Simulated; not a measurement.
The relaxed structure here is a generated cell of SiC: the first start was made by placing the elements on the sites of a structure type, and the end was not matched to a known phase here, so it may be hypothetical. Known forms of SiC include space group No. 186, 216.

One stationary structure of SiC. Space group Pmmm (No. 47). Method: PBEsol (plane waves to 420 eV, PAW, scalar-relativistic).

Space group Pmmm (No. 47); a = 3.029 Å, b = 4.752 Å, c = 6.082 Å, α = β = γ = 90.00°

| atom | site | symmetry | x | y | z |
|---|---|---|---|---|---|
| Si | 2s | mm2 | 0.5000 | 0.0000 | 0.1958 |
| Si | 1e | mmm | 0.0000 | 0.5000 | 0.0000 |
| Si | 1g | mmm | 0.0000 | 0.5000 | 0.5000 |
| C | 4u | m.. | 0.0000 | 0.2495 | 0.2538 |

```yaml
volume_per_atom: 10.94 Å³
density: 3.04 g/cm³
band_gap: no gap (metallic)
Density of states at the Fermi level: about 0.30 states/eV/atom (0.05 eV Fermi–Dirac broadening, 15×10×8 k-mesh)
shortest_distances: C–Si 1.91 Å; C–C 2.37 Å; Si–Si 2.38 Å
k-mesh: 15×10×8
```

Band energies at high-symmetry points (eV from the Fermi level; labels of this space group; no spin-orbit coupling), from −5 eV up to 5.0 eV:

| point | energies |
|---|---|
| Γ | -3.34 -3.25 -2.99 -2.20 -0.34 -0.08 0.11 0.59 1.67 2.48 2.81 4.09 4.56 |
| X | -4.10 -4.04 -3.75 -2.44 -1.98 0.22 0.65 2.21 2.48 2.72 3.05 3.51 4.16 |
| S | -2.70 -2.60 -2.30 -2.23 -2.14 -1.67 -1.21 -0.64 1.76 4.21 4.57 |
| Y | -3.83 -3.75 -3.04 -2.41 -2.40 -2.20 -1.67 -1.64 -1.56 -0.66 -0.53 0.76 3.15 3.54 |
| Z | -3.18 -3.00 -2.93 -2.63 -1.52 0.17 0.30 1.60 1.60 1.98 2.29 2.86 |
| U | -4.81 -4.25 -2.26 -1.96 -1.90 -1.67 -1.51 2.02 2.71 2.92 3.79 4.99 |
| R | -4.94 -3.89 -3.51 -2.20 -1.95 -1.72 -1.54 -1.45 0.13 0.21 2.96 |
| T | -3.45 -3.40 -2.91 -2.71 -2.18 -1.84 -1.24 -1.10 0.65 2.90 3.20 3.67 4.87 |

No spin polarisation in the result.

The run could not lose the symmetry of its start: the end is stationary, and may be a saddle point rather than a minimum.

It was reached from a disturbed copy of a P4₂/mmc (No. 131) cell, against which it lies -0.04 eV/atom.
